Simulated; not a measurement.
Question: Free-standing sheets of C4H, diamond (111) sheet of 4 bilayers layer and Ge2H, diamond (111) sheet of 2 bilayers layer are relaxed with plane-wave PAW PBE. Aligned at the vacuum level, what band offsets and what type of junction result?…

Answer: C4H: VBM -3.69, CBM -0.89 eV; Ge2H: VBM -4.64, CBM -4.05 eV. Valence offset 0.96 eV (C4H higher), conduction offset 3.16 eV (Ge2H lower): type III (broken gap).

Mismatch of the primitive lattice constants: 2.528 against 4.066 Å, 37.8 %.

Natural alignment of Kohn–Sham levels: no interface dipole, strain or quasiparticle shift.

All cells were relaxed under the symmetry of their starts (and spin orders); stability against distortions was not tested throughout. Scalar-relativistic: spin–orbit coupling is off unless named, which matters more the heavier the elements. Constructed layers (a layer type filled with these elements): C4H, diamond (111) sheet of 4 bilayers layer; Ge2H, diamond (111) sheet of 2 bilayers layer.

Potentials: the later of the program's two PAW sets.
